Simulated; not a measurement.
# A plane-wave run on LaP

The input, for the program (plane waves, PAW):

```yaml
crystal:
  lattice:
    - [0.0, 2.977524, 2.977524]
    - [2.977524, 0.0, 2.977524]
    - [2.977524, 2.977524, 0.0]
  atoms:
    - { symbol: La, position: [0.0, 0.0, 0.0] }
    - { symbol: P, position: [0.5, 0.5, 0.5] }
  symmetry: { tolerance: 0.0003 }
kpoints:
  mp_grid: { grid: [10, 10, 10], shift: [0, 0, 0] }
  band_path:
    path:
      - [0.0, 0.0, 0.0]
      - [0.5, 0.0, 0.5]
      - [0.625, 0.25, 0.625]
      - [0.375, 0.375, 0.75]
      - [0.0, 0.0, 0.0]
      - [0.5, 0.5, 0.5]
      - [0.5, 0.25, 0.75]
      - [0.5, 0.0, 0.5]
    npoints: 8
magnetization:
  spin_polarized: false
scf:
  occupations: { method: fermi_dirac, width: 0.1026 }
  lower_state_search: "off"
  max_iter: 200
hamiltonian:
  pseudopotentials: { kind: paw }
  xc: r2scan
basis:
  ecutwfc: 500
  fft_grid_basis: typed
output:
  forces: true
  stress: true
  eigenvalues: true
  bader: true
  populations: true
  elf: true
  write_potential: true
  volumetric_format: npy
  dos:
    e_range: [-12, 8]
    de: 0.05
    projected: { site_lists: { La: [La], P: [P] } }
checkpoint:
  read: saved_state
```

The saved state is an earlier solution for the same cell, perhaps on another mesh. 

Output (shortened):

```
Free energy (F): -7027.4435 eV
Harris-Foulkes:  -7027.4435 eV  (|F-HF|=4.78e-8)
Internal energy: -7027.4374 eV  (E = F + TS)
E sigma→0 (E₀):  -7027.4405 eV
Entropy (-TS):   -0.0061 eV (-3.042 meV/atom)
Fermi energy:    9.4983 eV
--- Per-component energies (eV) ---
  E_band       = -37.7932
  E_kinetic    = 263.3336
  E_local      = -375.5513  (includes V_loc(G=0)·N_el)
  E_nonlocal   = 127.9717
  E_hartree    = 116.7710
  E_xc         = -191.9321
  E_vxc        = -226.8591  (∫ρ·V_xc dr)
  E_paw        = -6013.7697  (= ΣΔE_a)
  E_vpaw       = -71.0689  (= ΣTr[D̂ρ^β])
  E_aug_tail   = 0.0000  (compensation charges beyond the density's cutoff)
  E_vtau       = 10.8403  (kinetic-family band-sum trace: ∫τ·v_τ [+ j·A + Jᵃ·Aᵃ] dr)
  E_ewald      = -954.2384
  E_core_change = -0.0223  (= ΣΔE_core)
  E_smearing   = -0.0061  (= −TS)
--- Stress (GPa, compression-positive) ---
        4.8957       0.0000       0.0000
        0.0000       4.8957       0.0000
        0.0000       0.0000       4.8957
  P = ⅓ Tr σ = 4.8957 GPa (48.957 kbar)
--- Bader charges: 2 sites ---
  site symbol  charge [e]  shift [e]
     0     La      1.6887     0.0000
     1      P     -1.6887     0.0000
```

Origin: a known structure type with other elements, at an estimated volume, so it need not be a known compound. Caveats: f levels without a U or exact exchange are poorly placed.

Time and hardware: the run behind this (2 atoms in its input) needed 9.7 s (wall time) on one thread (processor not recorded). The program was a development build.
